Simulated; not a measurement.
A decomposition energy, worked out: AlRh2

Computed with DFT PBE, scalar-relativistic, plane waves, PAW. All cells share a 420 eV cutoff and Γ-centred k meshes spaced at most about 0.3 Å⁻¹ (about 0.25 or finer for metals, 2π included). No spin polarisation.

The zero of energy is the elements' standard structures at the same level; no fitted shifts are applied.

All energies are static (0 K, no zero-point motion).

A trial structure of AlRh2 (reached from: SrCl2 type (Fm-3m); relaxed: space group Fm-3m (No. 225), a = 5.737 Å) has a formation energy of -0.307 eV/atom. At its composition the lowest mixture among the elements and 4 reference phases computed alike (others may be missing) consists of these:

```csv
phase,source,ΔE_f (eV/atom)
Rh (solid),element,-0.001
AlRh (Pm-3m),Materials Project,-1.076
```

The lowest database cell of Rh (-0.001) lies slightly below the reference, hence the non-zero entry.

Task: Write the balanced decomposition and find its energy per atom, per formula unit and per mole of formula units.

Result: Balancing Al and Rh gives AlRh2 → Rh + AlRh. The left side holds 3 atoms, and the products take 1/3 (Rh) and 2/3 (AlRh) of them. The mixture therefore lies at 1/3 × (-0.001) + 2/3 × (-1.076) = -0.718 eV/atom. The reaction energy is -0.718 − (-0.307) = -0.411 eV/atom. Times 3 atoms that is -1.233 eV per AlRh2, and times 96.485 it is -119 kJ per mole of AlRh2. Decomposition is downhill, so the trial structure is unstable against this mixture.
